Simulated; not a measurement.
CaMoO4 (from a published structure) at its r2SCAN geometry, run at 4 levels of theory. Computed at 0 K without zero-point motion; no magnetic order is allowed.

The LDA input:
```yaml
crystal:
  lattice:
    - [-2.6130141321, 2.6130141321, 5.6906392506]
    - [2.6130141321, -2.6130141321, 5.6906392506]
    - [2.6130141321, 2.6130141321, -5.6906392506]
  atoms:
    - { symbol: Ca, position: [0.75, 0.25, 0.5] }
    - { symbol: Ca, position: [0.0, 0.0, 0.0] }
    - { symbol: Mo, position: [0.25, 0.75, 0.5] }
    - { symbol: Mo, position: [0.5, 0.5, 0.0] }
    - { symbol: O, position: [0.5772711158, 0.9853442992, 0.8930696267] }
    - { symbol: O, position: [0.7353442992, 0.3422746725, 0.9080731834] }
    - { symbol: O, position: [0.0922746725, 0.6842014891, 0.1069303733] }
    - { symbol: O, position: [0.4342014891, 0.8272711158, 0.0919268166] }
    - { symbol: O, position: [0.1727288842, 0.2646557008, 0.6069303733] }
    - { symbol: O, position: [0.0146557008, 0.9077253275, 0.5919268166] }
    - { symbol: O, position: [0.6577253275, 0.5657985109, 0.3930696267] }
    - { symbol: O, position: [0.3157985109, 0.4227288842, 0.4080731834] }
kpoints:
  mp_grid: { grid: [8, 8, 8] }
  band_path:
    path:
      - [0.0, 0.0, 0.0]
      - [0.0, 0.0, 0.5]
      - [0.25, 0.25, 0.25]
      - [0.0, 0.5, 0.0]
      - [0.5, 0.5, -0.5]
      - [0.3027110194, 0.6972889806, -0.3027110194]
      - [-0.3027110194, 0.3027110194, 0.3027110194]
      - [-0.1054220389, 0.1054220389, 0.5]
      - [0.5, 0.5, -0.1054220389]
    npoints: 1
hamiltonian:
  xc: lda
scf:
  occupations: { method: fixed }
  n_extra_bands: 7
output:
  forces: true
  stress: true
  eigenvalues: true
```

Main results, then, where recorded, the levels near the gap in eV from the Fermi energy (columns number the bands from 0), one row a point of the path (Γ, X, P, N, M, S, S₀, R, G):
```
Crystal: 12 atoms, lattice volume = 155.419 Å³
Symmetry: 8 space group operations
Space group: I41/a (ITA 88)
```
```
Basis set: ecut = 420 eV, 3043 PW (Γ)
k-points: 78 of 512
SCF converged after 7 iterations
Free energy (F): -17683.809279 eV
Fermi energy:    6.648274 eV
--- Forces (eV/Å), atoms counted from 1 ---
  atom   1  Ca      0.00000      0.00000      0.00000
  atom   2  Ca      0.00000      0.00000      0.00000
  atom   3  Mo      0.00000      0.00000      0.00000
  atom   4  Mo      0.00000      0.00000      0.00000
  atom   5  O     -0.03694    -0.04714    -0.01826
  atom   6  O       0.04714    -0.03694    -0.01826
  atom   7  O       0.03694      0.04714    -0.01826
  atom   8  O     -0.04714      0.03694    -0.01826
  atom   9  O       0.03694      0.04714      0.01826
  atom  10  O     -0.04714      0.03694      0.01826
  atom  11  O     -0.03694    -0.04714      0.01826
  atom  12  O       0.04714    -0.03694      0.01826
--- Stress (GPa, compression-positive) ---
       -5.384027       0.000000       0.000000
        0.000000      -5.384027       0.000000
        0.000000       0.000000      -5.455347
  P = ⅓ Tr σ = -5.4078 GPa (-54.078 kbar)
```
```tsv
band_45	band_46	band_47	band_48	band_49	band_50
-0.334	0.000	0.000	3.373	3.811	4.128
-0.576	-0.447	-0.447	3.685	3.685	4.219
-0.563	-0.480	-0.480	3.685	3.685	4.221
-0.553	-0.324	-0.265	3.757	3.923	3.985
-0.438	-0.061	-0.061	3.590	3.590	3.877
-0.466	-0.313	-0.134	3.789	3.830	3.990
-0.466	-0.313	-0.134	3.789	3.830	3.990
-0.538	-0.403	-0.329	3.654	3.791	4.142
-0.538	-0.403	-0.329	3.654	3.791	4.142
```

The LDA gap is direct at Γ: 3.37 eV.

Question: In the first input these blocks are replaced (the band path and keys that only write files left aside):
```yaml
hamiltonian:
  xc: pbe
scf:
  occupations: { method: fixed }
  n_extra_bands: 14
magnetization:
  noncollinear: true
  spin_orbit: true
```
What comes out?

Answer:
```
Basis set: ecut = 420 eV, 3043 PW (Γ)
k-points: 78 of 512
SCF converged after 10 iterations
Free energy (F): -18098.480510 eV
Fermi energy:    7.036915 eV
--- Forces (eV/Å), atoms counted from 1 ---
  atom   1  Ca      0.00000      0.00000      0.00000
  atom   2  Ca      0.00000      0.00000      0.00000
  atom   3  Mo      0.00000      0.00000      0.00000
  atom   4  Mo      0.00000      0.00000      0.00000
  atom   5  O       0.12715      0.25181      0.17232
  atom   6  O     -0.25181      0.12715      0.17232
  atom   7  O     -0.12715    -0.25181      0.17232
  atom   8  O       0.25181    -0.12715      0.17232
  atom   9  O     -0.12715    -0.25181    -0.17232
  atom  10  O       0.25181    -0.12715    -0.17232
  atom  11  O       0.12715      0.25181    -0.17232
  atom  12  O     -0.25181      0.12715    -0.17232
--- Stress (GPa, compression-positive) ---
        4.407879       0.000000       0.000000
        0.000000       4.407879       0.000000
        0.000000       0.000000       4.302105
  P = ⅓ Tr σ = 4.3726 GPa (43.726 kbar)
```
The PBE+SOC gap is direct at Γ: 3.43 eV. With the atoms held, the mean pressure is +4.37 GPa (compression positive).

r2SCAN. Against the first input these blocks differ (the band path and keys that only write files left aside):
```yaml
hamiltonian:
  xc: r2scan
```

```
Basis set: ecut = 500 eV, 3997 PW (Γ)
k-points: 78 of 512
SCF converged after 7 iterations
Free energy (F): -18139.466153 eV
Fermi energy:    6.631085 eV
--- Forces (eV/Å), atoms counted from 1 ---
  atom   1  Ca      0.00000      0.00000      0.00000
  atom   2  Ca      0.00000      0.00000      0.00000
  atom   3  Mo      0.00000      0.00000      0.00000
  atom   4  Mo      0.00000      0.00000      0.00000
  atom   5  O     -0.00136    -0.00211    -0.00204
  atom   6  O       0.00211    -0.00136    -0.00204
  atom   7  O       0.00136      0.00211    -0.00204
  atom   8  O     -0.00211      0.00136    -0.00204
  atom   9  O       0.00136      0.00211      0.00204
  atom  10  O     -0.00211      0.00136      0.00204
  atom  11  O     -0.00136    -0.00211      0.00204
  atom  12  O       0.00211    -0.00136      0.00204
--- Stress (GPa, compression-positive) ---
       -0.003213       0.000011       0.000000
       -0.000011      -0.003213       0.000000
        0.000000       0.000000       0.000541
  P = ⅓ Tr σ = -0.0020 GPa (-0.020 kbar)
```
```tsv
band_45	band_46	band_47	band_48	band_49	band_50
-0.330	0.000	0.000	3.805	4.222	4.536
-0.583	-0.444	-0.444	4.098	4.098	4.616
-0.566	-0.480	-0.480	4.098	4.098	4.618
-0.543	-0.320	-0.259	4.157	4.318	4.394
-0.443	-0.058	-0.058	4.020	4.020	4.296
-0.467	-0.304	-0.130	4.188	4.236	4.398
-0.467	-0.304	-0.130	4.188	4.236	4.398
-0.537	-0.400	-0.329	4.068	4.194	4.551
-0.537	-0.400	-0.329	4.068	4.194	4.551
```

r2SCAN gives a direct gap of 3.81 eV at Γ. The mean stress is close to zero (0.00 GPa).

Question: In the first input these blocks are replaced (the band path and keys that only write files left aside):
```yaml
kpoints:
  mp_grid: { grid: [4, 4, 4] }
hamiltonian:
  xc: hse06
```
What comes out?

Answer:
```
Basis set: ecut = 420 eV, 3043 PW (Γ)
k-points: 14 of 64
Exchange kernel: α = 0.2500, screened, ω = 0.2079 Å⁻¹, Wigner–Seitz truncation, v(0) = 1046.2627 eV·Å³, q-mesh 4×4×4
hybrid outer 1: dexx = +6.087e-2 eV, tail = 1.36e-4 eV
hybrid outer 2: dexx = +3.085e-6 eV, tail = 5.14e-8 eV, Δε = 2.97e-3 eV, ΔF = 2.68e-2 eV/Å
hybrid outer 3: dexx = +3.074e-9 eV, tail = 3.62e-9 eV, Δε = 1.32e-4 eV, ΔF = 1.07e-4 eV/Å
hybrid SCF converged: 3 outer / 14 inner (+3 warm-up)
Free energy (F): -18099.076832 eV
Fermi energy:    5.932837 eV
--- Forces (eV/Å), atoms counted from 1 ---
  atom   1  Ca      0.00000      0.00000      0.00000
  atom   2  Ca      0.00000      0.00000      0.00000
  atom   3  Mo      0.00000      0.00000      0.00000
  atom   4  Mo      0.00000      0.00000      0.00000
  atom   5  O     -0.30929    -0.49718    -0.37921
  atom   6  O       0.49718    -0.30929    -0.37921
  atom   7  O       0.30929      0.49718    -0.37921
  atom   8  O     -0.49718      0.30929    -0.37921
  atom   9  O       0.30929      0.49718      0.37921
  atom  10  O     -0.49718      0.30929      0.37921
  atom  11  O     -0.30929    -0.49718      0.37921
  atom  12  O       0.49718    -0.30929      0.37921
--- Stress (GPa, compression-positive) ---
       -2.187133       0.000000       0.000000
        0.000000      -2.187133       0.000000
        0.000000       0.000000      -1.651767
  P = ⅓ Tr σ = -2.0087 GPa (-20.087 kbar)
```
```tsv
band_45	band_46	band_47	band_48	band_49	band_50
-0.334	0.000	0.000	4.884	5.311	5.638
-0.614	-0.454	-0.454	5.203	5.203	5.724
-0.597	-0.493	-0.493	5.203	5.203	5.725
-0.563	-0.326	-0.265	5.261	5.436	5.493
-0.445	-0.061	-0.061	5.118	5.118	5.384
-0.490	-0.310	-0.125	5.296	5.345	5.499
-0.490	-0.310	-0.125	5.296	5.345	5.499
-0.562	-0.409	-0.333	5.176	5.302	5.654
-0.562	-0.409	-0.333	5.176	5.302	5.654
```
The HSE06 gap is direct at Γ: 4.88 eV. The mean pressure at these positions is -2.0 GPa, compression counted positive. The stress of a hybrid is loosely converged here.

Small level splittings and stresses of the hybrids carry the error of their coarser meshes.

Totals of different functionals, or with and without spin-orbit coupling, can't be compared.

Only the levels marked +SOC include spin-orbit coupling.

Run times: 7 timed runs behind this (inputs of 12 atoms) took 10 s to 2.6 min of wall time each (median 28 s), on 4 threads of Arm Neoverse V2. For example: LDA single point, 10 s; PBE band structure, 13 s; r2SCAN single point, 24 s; PBE relaxation, 28 s; r2SCAN relaxation, 48 s; HSE06 single point, 2.6 min. Launch command: `dft run input.yaml --threads 4 --pin off --max-ram 7372MiB --backend cpu --events-out ev --progress --plain --runs-dir out`. This isn't a like-for-like benchmark. The hosts were shared, and the program was a development build.
